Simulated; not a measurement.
Input:

Zr$_{3}$O:
```
Zr3O
1.0
    2.82958     1.63366     5.21006
   -2.82958     1.63366     5.21006
    0.00000    -3.26732     5.21006
Zr O
6 2
Direct
  0.59104   0.90896   0.25000
  0.40896   0.09104   0.75000
  0.25000   0.59104   0.90896
  0.75000   0.40896   0.09104
  0.90896   0.25000   0.59104
  0.09104   0.75000   0.40896
  0.00000   0.00000   0.00000
  0.50000   0.50000   0.50000
```

This is the PBE-relaxed structure.

**Question.** All from plane-wave PAW PBE, unless another level is named. Give the electronic character.

**Answer.** metallic (no gap).

**Question.** Predict the formation energy from the elements (no fitted shifts).

**Answer.** -1385 meV/atom.

**Question.** Next, the density of states at the Fermi level?

**Answer.** 0.37 states/eV per atom (mean over ±0.08 eV).

Space group R-3c. The workflow started from a Materials Project entry (that database holds measured and hypothetical structures alike); the Crystallography Open Database files this formula in space group No. 167, but the cells were not matched. Whether it is the stable phase at ambient conditions was not checked. The cell was relaxed with PBE under the symmetry of its start; its stability against distortions is not shown here. No spin polarisation was allowed. The references are the lowest solids computed at this level, not always the standard phases (solids in place of the gases). Spin–orbit coupling is left out wherever it is not named.

Potentials: the earlier of the program's two PAW sets.
